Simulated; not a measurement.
IrO$_{2}$ (rutile, P4_2/mnm) under volume change, the unnamed program at the LDA level (PAW), shape and atoms relaxed at each volume.

```json
[
 {"V (Å³/atom)": "9.346", "E − E(relaxed) (meV/atom)": "96.8", "P (GPa)": "36.56"},
 {"V (Å³/atom)": "9.654", "E − E(relaxed) (meV/atom)": "?", "P (GPa)": "?"},
 {"V (Å³/atom)": "9.962", "E − E(relaxed) (meV/atom)": "9.6", "P (GPa)": "10.23"},
 {"V (Å³/atom)": "10.270", "E − E(relaxed) (meV/atom)": "0.0", "P (GPa)": "0.00"},
 {"V (Å³/atom)": "10.579", "E − E(relaxed) (meV/atom)": "8.5", "P (GPa)": "-8.64"},
 {"V (Å³/atom)": "10.887", "E − E(relaxed) (meV/atom)": "?", "P (GPa)": "?"},
 {"V (Å³/atom)": "11.195", "E − E(relaxed) (meV/atom)": "69.0", "P (GPa)": "-22.03"}
]
```

**Question.** Some entries are withheld; supply them.

**Answer.** 
- 10.887, E − E(relaxed) (meV/atom): 32.3
- 10.887, P (GPa): -15.92
- 9.654, E − E(relaxed) (meV/atom): 40.5
- 9.654, P (GPa): 22.31

**Question.** What does a third-order Birch–Murnaghan fit give for V₀, B₀ and B′?

**Answer.** V₀ = 10.27 Å³/atom, B₀ = 312 GPa, B′ = 4.6.

The LDA relaxation kept the symmetry of its start. No spin polarisation was allowed. Spin–orbit coupling is left out wherever it is not named.

Potentials: the earlier of the program's two PAW sets. The files were generated under PBE; for other functionals the program regenerates the frozen cores, and for LDA and PBEsol the local potential too.
